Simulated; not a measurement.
The relaxed structure here is a generated cell of Si2Mo: the first start was made by a random draw of sites in a space group, and the end was not matched to a known phase here, so it may be hypothetical. Known forms of Si2Mo include space group No. 139.

One stationary structure of Si$_{2}$Mo. Space group P-6m2 (No. 187). All values below come from r2SCAN (plane waves to 500 eV, PAW, scalar-relativistic).

```cif
data_Mo3Si6
_chemical_formula_sum 'Mo3 Si6'
_space_group_name_H-M_alt 'P 1'
_space_group_IT_number 1
_cell_length_a 5.52314
_cell_length_b 5.52314
_cell_length_c 5.60391
_cell_angle_alpha 90.000
_cell_angle_beta 90.000
_cell_angle_gamma 120.000
loop_
_space_group_symop_operation_xyz
  'x, y, z'
loop_
_atom_site_label
_atom_site_type_symbol
_atom_site_fract_x
_atom_site_fract_y
_atom_site_fract_z
_atom_site_occupancy
Mo1 Mo 0.66667 0.33333 0.69667 1
Mo2 Mo 0.66667 0.33333 0.30333 1
Mo3 Mo 0.00000 0.00000 0.00000 1
Si1 Si 0.18700 0.37399 0.71030 1
Si2 Si 0.62601 0.81300 0.71030 1
Si3 Si 0.18700 0.81300 0.71030 1
Si4 Si 0.18700 0.37399 0.28970 1
Si5 Si 0.62601 0.81300 0.28970 1
Si6 Si 0.18700 0.81300 0.28970 1
```

```json
{
  "volume_per_atom": "16.45 Å³",
  "band_gap": "no gap (metallic)",
  "Density of states at the Fermi level": "about 0.46 states/eV/atom (0.05 eV Fermi–Dirac broadening, 10×10×9 k-mesh)",
  "shortest_distances": "Mo–Mo 2.20 Å; Si–Si 2.36 Å; Mo–Si 2.42 Å",
  "k-mesh": "10×10×9"
}
```

Band energies at high-symmetry points (eV from the Fermi level; labels of this space group; no spin-orbit coupling), from −5 eV up to 2.4 eV:

| point | energies |
|---|---|
| Γ | -4.44 -4.44 -3.42 -3.42 -3.15 -2.98 -2.47 -2.47 -1.99 -1.99 -0.93 -0.27 -0.27 0.93 0.93 1.73 2.11 2.11 2.30 |
| M | -3.92 -3.81 -3.77 -3.59 -3.03 -2.46 -2.31 -2.24 -1.64 -1.59 -1.23 -1.08 -0.50 0.89 1.17 1.23 2.35 2.39 |
| K | -4.93 -4.62 -3.79 -3.73 -3.38 -3.19 -2.47 -2.27 -2.24 -1.62 -1.49 -1.22 -0.97 -0.32 0.29 0.48 2.10 2.30 2.39 2.40 2.42 |
| A | -4.86 -4.61 -4.61 -2.98 -2.98 -2.68 -2.45 -2.45 -2.29 -1.49 -1.00 -1.00 -0.44 -0.44 0.08 0.08 0.65 1.11 2.06 2.12 2.12 |
| L | -4.50 -4.06 -3.58 -2.87 -2.81 -2.23 -1.96 -1.85 -1.80 -1.75 -1.29 -1.29 -0.25 -0.01 0.01 0.09 0.26 1.45 1.82 1.85 2.33 |
| H | -4.49 -4.45 -3.65 -3.22 -2.92 -2.88 -2.59 -2.37 -2.36 -1.75 -1.74 -1.53 -1.36 -0.82 0.20 0.41 0.65 1.07 1.33 1.83 2.09 2.41 |

The run was done without spin polarisation, so magnetic states were not tested.

The run could not lose the symmetry of its start, so the end can be a saddle point.
